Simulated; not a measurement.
Computed bands of a relaxed ThGa2 slab cut along (1 0 1).

Miller indices refer to the conventional cell of P6/mmm (No. 191), a = 4.218 Å, b = 4.218 Å, c = 4.196 Å, α = 90.00°, β = 90.00°, γ = 120.00°.

The slab has 12 planes, was cut to end in Ga at the top (+c) and Ga at the bottom, and its atoms stand where a relaxation without spin-orbit coupling left them. Listed are levels within 1.2 eV of the Fermi level, the 22 nearest at most. Weights are Löwdin projections on the datasets' atomic orbitals, as shares of the full norm: they are low for levels that spill into the vacuum or into shells that a dataset lacks. Two planes next to each face count as outer, 4 of 12 in all, so a level spread evenly over the slab has a weight near 0.33.

```
CELL_PARAMETERS angstrom
4.21810 0.00000 0.00000
-2.10905 5.56305 0.00000
0.00000 0.00000 24.18353
ATOMIC_POSITIONS crystal
Ga 0.40374 0.80767 0.31095
Th 0.71834 0.43675 0.33373
Ga 0.00286 0.00582 0.34164
Ga 0.14069 0.28137 0.42355
Th 0.43045 0.86111 0.44296
Ga 0.71860 0.43709 0.46126
Ga 0.85938 0.71887 0.53874
Th 0.14753 0.29485 0.55704
Ga 0.43729 0.87459 0.57645
Ga 0.57512 0.15014 0.65836
Th 0.85964 0.71921 0.66627
Ga 0.17424 0.34829 0.68905
```

Theory: DFT PBEsol, scalar-relativistic, plane waves, PAW.

Settings: cutoff 420 eV, Γ-centred mesh 9×6×1 on the computed 12-atom cell, Gaussian smearing of 0.10 eV; no spin polarisation. The cell repeats along c with a dipole correction in the vacuum.

Run with
```bash
dft run input.yaml --threads 2 --pin off --max-ram 5632MiB --backend cpu --events-out ev --progress --plain --runs-dir out
```

7.5 min on 2 threads of Arm Neoverse V2, on a shared host, peak memory 2.8 GiB

Levels at k1 (0.500, 0.000), in eV from the Fermi level, with weights (averaged over levels within 1.5 meV, which needn't be degenerate by symmetry):
```tsv
level	outer two planes of both faces	f orbitals
-1.034	0.66	0.09
-0.983	0.50	0.03
-0.728	0.46	0.07
-0.620	0.38	0.03
-0.438	0.72	0.08
-0.436	0.76	0.06
0.465	0.84	0.23
0.614	0.82	0.30
0.979	0.34	0.50
1.084	0.32	0.61
```

Levels at Γ (0.000, 0.000), in eV from the Fermi level, with weights (averaged over levels within 1.5 meV, which needn't be degenerate by symmetry):
```csv
level,outer two planes of both faces,f orbitals
-1.199,0.78,0.05
-1.152,0.38,0.11
-0.789,0.78,0.15
-0.752,0.36,0.06
-0.541,0.54,0.04
-0.202,0.66,0.10
-0.189,0.54,0.11
0.606,0.48,0.54
0.977,0.20,0.49
1.106,0.50,0.53
```

Levels at k2 (0.000, 0.500), in eV from the Fermi level, with weights (averaged over levels within 1.5 meV, which needn't be degenerate by symmetry):
| level | levels within 1.5 meV | outer two planes of both faces | f orbitals |
| --- | --- | --- | --- |
| -0.954 | 1 | 0.66 | 0.12 |
| -0.748 | 1 | 0.78 | 0.17 |
| -0.726 | 1 | 0.56 | 0.06 |
| -0.506 | 1 | 0.80 | 0.25 |
| -0.246 | 1 | 0.68 | 0.28 |
| 0.151 | 1 | 0.60 | 0.23 |
| 0.480 | 2 | 0.51 | 0.08 |
| 0.637 | 1 | 0.48 | 0.41 |
| 0.684 | 1 | 0.38 | 0.47 |
| 0.830 | 1 | 0.38 | 0.60 |
| 0.965 | 1 | 0.60 | 0.19 |
| 0.980 | 1 | 0.72 | 0.67 |

Bands cross the Fermi level. 15 of the listed levels have a weight of 0.6 or more on the outer planes; the nearest to the Fermi level is at 0.15 eV at k2. The work function of the top face is 4.00 eV. In a slab this thin the states of the two faces can couple and split. Spin-orbit coupling is left out, which matters for the bands of heavy elements. Empty f levels come out too low without a Hubbard U and can form the conduction band's edge or flat bands above it. The AlB2 structure is a prototype's; whether ThGa2 takes it wasn't checked.
